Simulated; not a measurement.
Ti: stiffness from a series of strains

```
CELL_PARAMETERS angstrom
-1.64100 1.64100 1.64100
1.64100 -1.64100 1.64100
1.64100 1.64100 -1.64100
ATOMIC_POSITIONS crystal
Ti 0.00000 0.00000 0.00000
```

The geometry is COD entry 9012924, unchecked; take it as a test cell.

All numbers below come from an electronic-structure code, DFT, PBEsol, all-electron LAPW, scalar-relativistic.

Settings: a Γ-centred 14×14×14 k mesh, Fermi–Dirac smearing of 0.05 eV, basis error target 0.25 meV/atom, no spin polarisation.

The strain is applied along the Cartesian axes of the cell as listed (the other components stay zero). Fractional coordinates are held (clamped ions).

σ is the change of stress from the unstrained cell, whose pressure is -6.66 GPa (positive in compression); in σ tension is positive, so slopes are stress–strain coefficients at that pressure. In a metal the k mesh adds noise.

Only quantities that a quadratic follows smoothly over the whole series are listed; rougher ones are left out.

```csv
εzz,σzz (GPa),σxx (GPa)
-0.0300,-2.23,-3.21
-0.0200,-1.43,-2.10
0.0000,0.00,0.00
0.0100,0.70,0.96
0.0200,1.40,1.87
0.0300,2.07,2.73
```

Fit the series and read off the stiffness at zero strain.

Least-squares fits y = p0 + p1 x + p2 x² to the rows give σzz (GPa): p1 = 71.3, p2 = -90; σxx (GPa): p1 = 99.1, p2 = -260. So C11 = 71 GPa and C12 = 99 GPa, which gives B = (C11 + 2 C12)/3 = 90 GPa.

One run, at εzz = -0.0100, is withheld. Predict its row.

The fits give -0.72, -1.02; the run gave -0.70, -1.03.

Run times: 7 timed runs behind this needed 9.5 to 17 s of wall time each (median 13 s), on one thread of Arm Neoverse V1 or Arm Neoverse V2. Launch command: `dft run input.yaml --threads 1 --pin off --max-ram 3072MiB --backend cpu --events-out ev --progress --plain --runs-dir out`. The hosts were shared, so the times are rough. The program was a development build.
